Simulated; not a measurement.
MnF2:
```yaml
crystal:
  lattice:
    - [3.49044, -3.49044, 0.00000]
    - [3.49044, 3.49044, 0.00000]
    - [0.00000, 0.00000, 3.32088]
  atoms:
    - { symbol: Mn, position: [0.00000, 0.00000, 0.00000] }
    - { symbol: Mn, position: [0.50000, 0.50000, 0.50000] }
    - { symbol: F, position: [0.30349, 0.69651, 0.00000] }
    - { symbol: F, position: [0.80349, 0.80349, 0.50000] }
    - { symbol: F, position: [0.69651, 0.30349, 0.00000] }
    - { symbol: F, position: [0.19651, 0.19651, 0.50000] }
```
The run is spin-polarised; directions of the spins, atom by atom: ↑ ↓ 0 0 0 0.

Cartesian axes are those of the cell as given.

**Question.** Give the high-frequency dielectric tensor and the Born effective charge tensors of the independent atoms from DFPT, plane-wave PAW PBE.

**Answer.** 
ε∞:
```
2.86  0.00  0.00
0.00  2.86  0.00
0.00  0.00  2.85
```
Z* of atom 1 (Mn), rows: field, columns: displacement, in e:
```
2.14  0.00  0.00
0.00  2.57  0.00
0.00  0.00  2.65
```
Z* of atom 3 (F), rows: field, columns: displacement, in e:
```
-0.68   0.00   0.00
 0.00  -1.68   0.00
 0.00   0.00  -1.32
```

Static charges for comparison (Bader): Mn1 +1.59, F3 -0.80 e. Born charges measure polarisation by displacement and can exceed these by far.

Space group P4_2/mnm (rutile). Symmetry was held in the PBE relaxation, as lowered by the spin order. Magnetic state: antiferromagnetic, chosen from 5 collinear starts compared on coarse meshes (ties went to the first, and starts can fall back to one state), not a proven ground state. No Hubbard U is applied.

Potentials: the later of the program's two PAW sets.
